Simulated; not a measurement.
Data:

AlInN$_{2}$:
```cif
data_Al4In4N8
_chemical_formula_sum 'Al4 In4 N8'
_space_group_name_H-M_alt 'I-42d'
_space_group_IT_number 122
_space_group_name_Hall 'I -4 2bw'
_cell_length_a 4.69835
_cell_length_b 4.69835
_cell_length_c 9.20590
_cell_angle_alpha 90.000
_cell_angle_beta 90.000
_cell_angle_gamma 90.000
loop_
_atom_site_label
_atom_site_type_symbol
_atom_site_symmetry_multiplicity
_atom_site_Wyckoff_symbol
_atom_site_fract_x
_atom_site_fract_y
_atom_site_fract_z
_atom_site_occupancy
Al1 Al 4 a 0.00000 0.00000 0.00000 1
In1 In 4 b 0.00000 0.00000 0.50000 1
N1 N 8 d 0.20278 0.25000 0.12500 1
```
(The calculation used a cell of 8 atoms; values per cell refer to that cell.)

This is the PBEsol-relaxed structure.

All from plane-wave PAW PBEsol, unless another level is named. Predict the formation energy from the elements (no fitted shifts).

-0.70 eV/atom.

Predict the hole effective mass with spin–orbit coupling.

0.18, 1.3, 1.3 mₑ (principal values).

And the electron effective mass?

0.17 mₑ (isotropic).

The workflow started from a Materials Project entry (that database holds measured and hypothetical structures alike); the Crystallography Open Database copy checked does not list it. Its standing as an ambient phase is unchecked. Symmetry was held in the PBEsol relaxation; its stability against distortions is not shown here. The references are the lowest solids computed at this level, not always the standard phases (solids in place of the gases). Spin–orbit coupling is left out wherever it is not named.

Potentials: the later of the program's two PAW sets.

Edges and masses are those of Kohn–Sham bands, whose gap is no quasiparticle gap.
